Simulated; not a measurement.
# AcSe in the NiAs-type structure

Computed with an electronic-structure code (plane waves, PAW, 600 eV cutoff): PBEsol, scalar-relativistic, no spin polarisation, Γ-centred 10×10×4 mesh, 0.05 eV Gaussian smearing. The datasets are the program's generated set soft_2.

```xyz
4
Lattice="4.2307 0.0000 0.0000 -2.1154 3.6639 0.0000 0.0000 0.0000 7.9815" Properties=species:S:1:pos:R:3 pbc="T T T"
Ac    0.0000    0.0000    0.0000
Ac    0.0000    0.0000    3.9908
Se    0.0000    2.4426    1.9954
Se    2.1154    1.2213    5.9861
```

The cell came from substitution into a structure type; whether the compound takes it is for experiment to say.

The cell above was scaled in volume, and shape and atoms were relaxed at each volume within its symmetry. Energies are counted from the cell above.

Cell and atoms are those of this level's equilibrium.

| V (Å³/atom) | ΔE (meV/atom) | P (GPa) |
| --- | --- | --- |
| 29.69 | 10.6 | 2.8 |
| 30.31 | 2.5 | 1.3 |
| 30.93 | 0.0 | 0.0 |
| 31.55 | 2.4 | -1.2 |
| 32.17 | 9.2 | -2.3 |

Question: What do the points give for the equilibrium volume, the bulk modulus and its pressure derivative (third-order Birch–Murnaghan)?

Answer: V0 = 30.93 Å³/atom, B0 = 64 GPa, B0′ = 4.4.

B0·V0 = 63.6 GPa × 30.93 Å³ = 12.28 eV/atom sets the scale: near the minimum ΔE ≈ ½ B0 V0 x², with x = V/V0 − 1, and a pressure of 0.6 GPa squeezes the volume by about 1 %. At the ends of the curve: x = −4.0 % predicts 9.8 meV/atom and the run gives 10.6; x = +4.0 % predicts 9.9 meV/atom and the run gives 9.2. The lopsidedness is anharmonic: atoms resist being pushed together more than being pulled apart.

These numbers lack spin–orbit coupling. The run is a metal.

Wall times with 4 atoms in the input, where recorded: PBEsol fixed-volume relaxation (3 runs), 20 to 22 s each; PBEsol single point, 37 s. They ran on 4 threads of Arm Neoverse V1. Launch command: `dft run input.yaml --threads 4 --pin off --max-ram 4096MiB --backend cpu --events-out ev --progress --plain --runs-dir out`. Each time covers all that its run computed. The hosts were shared, so the times are rough. The program was a development build.
